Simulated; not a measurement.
MoIr:
```cif
data_Ir2Mo2
_chemical_formula_sum 'Mo2 Ir2'
_space_group_name_H-M_alt 'Pmma'
_space_group_IT_number 51
_space_group_name_Hall '-P 2a 2a'
_cell_length_a 4.38855
_cell_length_b 2.73080
_cell_length_c 4.76983
_cell_angle_alpha 90.000
_cell_angle_beta 90.000
_cell_angle_gamma 90.000
loop_
_atom_site_label
_atom_site_type_symbol
_atom_site_symmetry_multiplicity
_atom_site_Wyckoff_symbol
_atom_site_fract_x
_atom_site_fract_y
_atom_site_fract_z
_atom_site_occupancy
Mo1 Mo 2 e 0.75000 0.00000 0.17041 1
Ir1 Ir 2 f 0.25000 0.50000 0.32551 1
```

Relaxed at zero pressure with the unnamed program at the LDA level (PAW).

Q: The volume is lowered by 3 % and shape and atoms relax at that volume. What pressure results, and how do the axes share the change?

A: 11.5 GPa; a -0.9 %, b -1.0 %, c -1.1 %; the energy rises by 15 meV/atom.

Q: Give the new structure.

A: 
Space group Pmma (No. 51); a = 4.3473 Å, b = 2.7030 Å, c = 4.7186 Å, α = β = γ = 90.00°

| atom | site | symmetry | x | y | z |
|---|---|---|---|---|---|
| Mo | 2e | mm2 | 0.7500 | 0.0000 | 0.1701 |
| Ir | 2f | mm2 | 0.2500 | 0.5000 | 0.3260 |

The phase is kept; no other phase was compared at this pressure.

The first step of the workflow began from a Materials Project structure, measured or hypothetical; the Crystallography Open Database files this formula in space group No. 51, but the cells were not matched. Its standing as an ambient phase is unchecked. The LDA relaxation kept the symmetry of its start; of distortions, only those at the zone centre were tested. The run is not spin-polarised. Axis ratios of metals converge slowly with the k-mesh, so a and c are less sure than the volume. Scalar-relativistic: spin–orbit coupling is off unless named, which matters more the heavier the elements.

Potentials: the later of the program's two PAW sets.
